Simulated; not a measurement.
# Which starts lead to the lowest Ta₂Sn₃ cell?

Theory: DFT PBE, scalar-relativistic, plane waves, PAW. Each cell gets a short relaxation within its symmetry: 420 eV, a coarse mesh through Γ, smearing of 0.2 eV, at most 16 steps to 0.08 eV/Å and 0.8 GPa. No spin polarisation. Energies are free energies per atom, good to about 0.1 eV/atom between metallic cells, end volumes are rough, and groups of ends are read at 0.1 Å.

The candidates are structure types from databases with the species swapped, cells proposed by chemical analogy and random cells on Wyckoff sites, with guessed sizes.

```csv
#,made from,sites,V start (Å³/atom)
1,random sites (P6/mmm),Ta 2d; Sn 3f,25.6
2,random sites (Fm-3m),"Ta 8c, 4a, 4b; Sn 24e",27.5
3,Tl2F3 cell (Pm-3m),"Ta 1b, 1a; Sn 3d",23.6
4,random sites (I4/mmm),"Ta 4c; Sn 4d, 2a",24.5
5,random sites (P4/mmm),"Ta 2g; Sn 2e, 1d",26.9
6,proposed by analogy (I4/mmm),"Ta 4e; Sn 4e, 2a",22.4
7,random sites (Cmmm),"Ta 4i; Sn 4f, 2c",23.4
8,Mg3Bi2 cell (P-3m1),"Ta 2d; Sn 2d, 1a",29.2
9,random sites (P6/mmm),"Ta 2e; Sn 2d, 1a",25.8
10,Cu3Te2 cell (P4mm),"Ta 1a, 1b; Sn 2c, 1a",21.4
11,random sites (P6/mmm),"Ta 2d, 1a, 1b; Sn 6m",23.6
12,Zr3Cd2 cell (Pmmm),"Ta 1h, 1d; Sn 1c, 1b, 1a",31.4
13,random sites (R-3m),Ta 6c; Sn 9e,29.0
14,proposed by analogy (P6_3/mmc),"Ta 4f; Sn 4f, 2b",22.4
15,random sites (P4mm),"Ta 2c; Sn 1b, 1b, 1b",28.5
16,proposed by analogy (P-3m1),"Ta 2d; Sn 1a, 2d",22.4
17,random sites (P4/mmm),"Ta 2g; Sn 1a, 2e",23.7
18,random sites (P4mm),"Ta 2c; Sn 2c, 1a",23.7
19,proposed by analogy (P4/mbm),"Ta 4g; Sn 4h, 2a",22.4
20,random sites (P4/mmm),"Ta 1b, 1c; Sn 2e, 1a",27.5
```

Question: What does the screen give?

Answer: The lowest end has space group P-3m1 (No. 164) and 23.8 Å³/atom; only candidate 16 reaches it. The lowest start before relaxing, candidate 16, is that one. 2 other ends lie within 0.1 eV/atom of it, so the top isn't resolved yet.

```
 #  E start (eV/atom)  E end (eV/atom)  end group  V end (Å³/atom)       finished  same end as
16               0.24             0.00      P-3m1             23.8            yes            -
19               0.29             0.08     P4/mbm             21.8            yes            -
 6               0.25             0.09     I4/mmm             20.9            yes            -
14               0.49             0.31   P6_3/mmc             24.4            yes            -
 8               0.76             0.38      P-3m1             23.6            yes            -
15               3.11             0.47     P4/mmm             29.9            yes            -
 7               0.85             0.50     P6/mmm             28.5            yes            -
 1               1.44             0.51     P6/mmm             28.7            yes            7
13               1.92             0.52       R-3m             27.3            yes            -
18               3.16             0.57       P4mm             24.9  stopped early            -
10               1.45             0.73       P4mm             25.6            yes            -
 9               8.23             1.05     P6/mmm             33.3            yes            -
17               2.00             1.06     P4/mmm             33.2            yes            -
 5               4.01             1.06     P4/mmm             32.6            yes            -
 4               4.14             1.10     I4/mmm             30.8            yes            -
12               3.15             1.16       Pmmm             33.2            yes            -
 2               1.65             1.29      Pm-3m             29.4            yes            -
 3               1.61             1.29      Pm-3m             29.3            yes            2
20               1.82             1.30      Pm-3m             29.4            yes            2
11              16.05             1.45     P6/mmm             39.2            yes            -
```

Energies count from the lowest end; groups are read at 0.1 Å. Cells stopped early, at the step cap or the time limit, are upper bounds. Ends are matched loosely, so a merged end can be a slightly distorted copy, and ends listed apart can be strained forms of one structure.

These runs have no spin–orbit coupling, which can matter for Ta. The runs shown took about 22 CPU minutes on Intel(R) Xeon(R) Processor @ 2.70GHz, a shared host. Some structure types and database cells were kept out of the candidates from the start, so a known form may be missing.
